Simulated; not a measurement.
A starting guess for BaInHO2:

```xyz
5
Lattice="4.1961 0.0000 0.0000 0.0000 4.1961 0.0000 0.0000 0.0000 3.9185" Properties=species:S:1:pos:R:3 pbc="T T T"
Ba     2.0981     2.0981     1.9592
In     0.0000     0.0000     0.0000
O      2.0981     0.0000     0.0000
O      0.0000     2.0981     0.0000
H      0.0000     0.0000     1.9592
```

Task: What pressure does r²SCAN (plane waves, PAW) find here?

Result: 6.5 GPa.

Task: Cell and atoms are relaxed under the start's symmetry. What changes?

Result: The volume grows by 4.9 % and the energy changes by -17 meV/atom; space group P4/mmm. Structure at the end of this first relaxation, on a coarse k-mesh:
```xyz
5
Lattice="4.2973 0.0000 0.0000 0.0000 4.2973 0.0000 0.0000 0.0000 3.9190" Properties=species:S:1:pos:R:3 pbc="T T T"
Ba     2.1487     2.1487     1.9595
In     0.0000     0.0000     0.0000
O      2.1487     0.0000     0.0000
O      0.0000     2.1487     0.0000
H      0.0000     0.0000     1.9595
```

The start of the workflow was typed in or built on a structure type; neither database checked (COD, Materials Project) lists it. Its standing as an ambient phase is unchecked. The r²SCAN relaxation kept the symmetry of its start; whether a distortion lowers the energy is not shown. Spin–orbit coupling is left out wherever it is not named.

Potentials: the earlier of the program's two PAW sets. The files were generated under PBE; for other functionals the program regenerates the frozen cores, and for LDA and PBEsol the local potential too.
